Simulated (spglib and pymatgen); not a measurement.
Space group Pn-3m, origin choice 1 (No. 224); a = 4.7540 Å, b = 4.7540 Å, c = 4.7540 Å, α = 90.00°, β = 90.00°, γ = 90.00°

```json
[
 {"atom": "Ag", "site": "4c", "symmetry": ".-3m", "x": "0.7500", "y": "0.7500", "z": "0.7500"},
 {"atom": "O", "site": "2a", "symmetry": "-43m", "x": "0.0000", "y": "0.0000", "z": "0.0000"}
]
```

Generate every atomic position in the conventional cell.

6 atoms, in fractional coordinates:

```tsv
atom	x	y	z
Ag	0.2500	0.2500	0.7500
Ag	0.2500	0.7500	0.2500
Ag	0.7500	0.2500	0.2500
Ag	0.7500	0.7500	0.7500
O	0.0000	0.0000	0.0000
O	0.5000	0.5000	0.5000
```

Structure: Materials Project mp-353, relaxed with DFT. (spglib and pymatgen; tolerance 0.01 Å.)
